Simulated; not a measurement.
Gd:
```cif
data_Gd2
_chemical_formula_sum 'Gd2'
_space_group_name_H-M_alt 'P 1'
_space_group_IT_number 1
_cell_length_a 3.54073
_cell_length_b 3.54073
_cell_length_c 5.65879
_cell_angle_alpha 90.000
_cell_angle_beta 90.000
_cell_angle_gamma 120.000
loop_
_space_group_symop_operation_xyz
  'x, y, z'
loop_
_atom_site_label
_atom_site_type_symbol
_atom_site_fract_x
_atom_site_fract_y
_atom_site_fract_z
_atom_site_occupancy
Gd1 Gd 0.33333 0.66667 0.50000 1
Gd2 Gd 0.66667 0.33333 0.00000 1
```
The run is spin-polarised.

This is the PBE+D3(BJ)-relaxed structure.

Question: All from the unnamed program at the PBE+D3(BJ) level (PAW), unless another level is named. Estimate the magnetic order.

Answer: antiferromagnetic.

Space group P6_3/mmc (hcp (Mg type)). The PBE+D3(BJ) relaxation kept the symmetry of its start, as lowered by the spin order. Spin order of the final state: antiferromagnetic, chosen from 5 collinear starts compared on coarse meshes (ties went to the first, and starts can fall back to one state), not a proven ground state. Textbook magnetic order: ferromagnetic. Caveat: open 4f shells can settle in a state that is not the lowest. No Hubbard U is applied. The pairwise dispersion correction was not fitted to metals. Scalar-relativistic: spin–orbit coupling is off unless named, which matters more the heavier the elements.

Potentials: the later of the program's two PAW sets.
